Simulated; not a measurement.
Input and command of a plane-wave DFT calculation:

```yaml
crystal:
  lattice:
    - [-2.413022281, 2.413022281, 4.755097473]
    - [2.413022281, -2.413022281, 4.755097473]
    - [2.413022281, 2.413022281, -4.755097473]
  atoms:
    - { symbol: K, position: [0.5, 0.5, 0.0] }
    - { symbol: K, position: [0.25, 0.75, 0.5] }
    - { symbol: H, position: [0.0, 0.0, 0.0] }
    - { symbol: H, position: [0.75, 0.25, 0.5] }
    - { symbol: F, position: [0.375, 0.3824, 0.5074] }
    - { symbol: F, position: [0.6176, 0.125, 0.9926] }
    - { symbol: F, position: [0.875, 0.8676, 0.4926] }
    - { symbol: F, position: [0.1324, 0.625, 0.0074] }
basis:
  ecutwfc: 420
kpoints:
  mp_grid: { grid: [6, 6, 6] }
hamiltonian:
  xc: pbe
scf:
  occupations: { method: gaussian, width: 0.1 }
  lower_state_search: "off"
output:
  forces: true
  stress: true
  eigenvalues: true
```

```bash
dft run input.yaml --threads 1 --pin off --max-ram 2560MiB --backend cpu --events-out ev --progress --plain --runs-dir out
```

Processor: Intel(R) Xeon(R) Processor @ 2.70GHz, 1 thread, on a host shared with other jobs.

Estimate time, memory and problem size.

About 7.7 s on 1 thread of Intel(R) Xeon(R) Processor @ 2.70GHz (shared host), peak memory 0.39 GiB. It solves 32 bands at 30 k points (the mesh reduced by the symmetry that the task leaves, which can be less than the crystal's) with about 2115 plane waves, in 7 SCF iterations.
